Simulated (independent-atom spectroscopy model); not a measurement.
Simulated: specular X-ray reflectivity by Parratt recursion with Névot-Croce roughness and Henke factors; no beam divergence or background; θ is the grazing angle of incidence, not 2θ. Photon energy 6930.3 eV (λ = 1.7890 Å).

Question: A film of ZnO lies on SiO₂ (density 2.2 g/cm³, roughness 0.91 nm). What thickness, density and surface roughness give this curve?

(θ (°), log₁₀ R): (0.100, -0.01), (0.150, -0.01), (0.200, -0.02), (0.250, -0.03), (0.300, -0.10), (0.350, -0.22), (0.400, -0.45), (0.450, -0.85), (0.500, -1.48), (0.550, -2.40), (0.600, -2.35), (0.650, -2.08), (0.700, -2.06), (0.750, -2.19), (0.800, -2.46), (0.850, -2.88), (0.900, -3.49), (0.950, -3.73), (1.000, -3.42), (1.050, -3.27), (1.100, -3.27), (1.150, -3.40), (1.200, -3.64), (1.250, -4.02), (1.300, -4.55), (1.350, -4.80), (1.400, -4.55), (1.450, -4.39), (1.500, -4.37), (1.550, -4.47), (1.600, -4.68), (1.650, -5.02), (1.700, -5.48), (1.750, -5.85), (1.800, -5.72), (1.850, -5.55), (1.900, -5.51), (1.950, -5.58), (2.000, -5.76), (2.050, -6.04), (2.100, -6.44), (2.150, -6.86), (2.200, -6.94), (2.250, -6.80), (2.300, -6.73), (2.350, -6.78), (2.400, -6.93), (2.450, -7.17), (2.500, -7.52), (2.550, -7.93), (2.600, -8.18), (2.650, -8.14), (2.700, -8.08), (2.750, -8.10), (2.800, -8.23), (2.850, -8.44), (2.900, -8.74)

Answer: The curve was made with thickness 12 nm, density 5.26 g/cm³ and roughness 0.86 nm. In a fit the fringe spacing fixes the thickness, the fringe contrast, and the critical angle where the film's is the higher one, the density, and the decay at high angle the roughness. Three successive clear minima on this grid, from 1.75° to 2.6°, give λ/(2Δsin θ) ≈ 12 nm without a refraction correction.
